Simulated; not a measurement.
Ti₅Si₃:
```
CELL_PARAMETERS angstrom
      7.47002     0.00000     0.00000
     -3.73501     6.46923     0.00000
      0.00000     0.00000     5.12922
ATOMIC_POSITIONS crystal
  Ti 0.33333 0.66667 0.00000
  Ti 0.66667 0.33333 0.00000
  Ti 0.66667 0.33333 0.50000
  Ti 0.33333 0.66667 0.50000
  Ti 0.25034 0.00000 0.25000
  Ti 0.74966 0.00000 0.75000
  Ti 0.25034 0.25034 0.75000
  Ti 0.74966 0.74966 0.25000
  Ti 0.00000 0.25034 0.25000
  Ti 0.00000 0.74966 0.75000
  Si 0.60810 0.00000 0.25000
  Si 0.39190 0.00000 0.75000
  Si 0.60810 0.60810 0.75000
  Si 0.39190 0.39190 0.25000
  Si 0.00000 0.60810 0.25000
  Si 0.00000 0.39190 0.75000
```

Relaxed with PBE.

### Question
Which orbitals make up the states near the Fermi level in plane-wave PAW PBE?

### Answer
Within 0.5 eV of the Fermi level: Ti 3d 90 %. Projections are on Löwdin-orthogonalised atomic valence shells; empty p or d shells of many metals are not among them.

### Question
Tabulate the density of states.

### Answer
States/eV per cell of 16 atoms, in 0.25 eV bins, energy from the Fermi level.

```csv
E (eV),total,Ti 3d,Si 3p,Si 3s
-7.85,3.57,0.48,0.32,2.28
-7.60,4.32,0.73,0.36,2.75
-7.35,7.16,1.53,0.55,4.25
-7.10,4.42,0.92,0.35,2.70
-6.85,2.42,0.53,0.16,1.53
-6.60,1.82,0.39,0.07,1.25
-6.35,0.05,0.01,0.00,0.04
-6.10,0.00,0.00,0.00,0.00
-5.85,0.00,0.00,0.00,0.00
-5.60,0.00,0.00,0.00,0.00
-5.35,0.00,0.00,0.00,0.00
-5.10,0.13,0.02,0.07,0.00
-4.85,2.94,0.49,1.58,0.06
-4.60,7.57,1.52,4.08,0.18
-4.35,7.50,1.73,4.20,0.22
-4.10,9.06,2.48,4.66,0.48
-3.85,5.12,1.54,2.63,0.26
-3.60,3.23,0.96,1.62,0.18
-3.35,7.17,2.29,3.64,0.30
-3.10,8.33,2.86,4.38,0.22
-2.85,8.83,3.33,4.44,0.22
-2.60,11.12,4.40,5.61,0.17
-2.35,17.11,6.97,8.91,0.22
-2.10,8.90,3.88,4.36,0.13
-1.85,9.98,4.69,4.17,0.22
-1.60,17.23,9.80,5.87,0.18
-1.35,17.92,10.27,6.15,0.15
-1.10,13.80,10.31,1.98,0.10
-0.85,18.46,15.45,1.38,0.06
-0.60,14.20,12.86,0.51,0.04
-0.35,10.67,9.60,0.55,0.02
-0.10,9.64,8.67,0.42,0.02
0.15,10.95,9.85,0.40,0.05
0.40,20.30,18.30,0.53,0.12
0.65,15.17,13.72,0.49,0.10
0.90,9.68,8.74,0.45,0.02
1.15,12.77,11.71,0.42,0.03
1.40,17.08,15.88,0.38,0.05
1.65,24.05,22.65,0.42,0.09
1.90,19.01,17.78,0.47,0.12
2.15,14.56,13.84,0.38,0.02
2.40,17.90,16.72,0.69,0.12
2.65,18.94,17.49,0.75,0.28
2.90,19.94,17.90,1.24,0.13
3.15,17.73,15.72,1.12,0.26
```

Space group P6_3/mcm. The workflow started from a Materials Project entry (that database holds measured and hypothetical structures alike); the Crystallography Open Database files this formula in space group No. 193, but the cells were not matched. Whether it is the stable phase at ambient conditions was not checked. The PBE relaxation kept the symmetry of its start; its stability against distortions is not shown here. The run is not spin-polarised.

Potentials: the earlier of the program's two PAW sets.
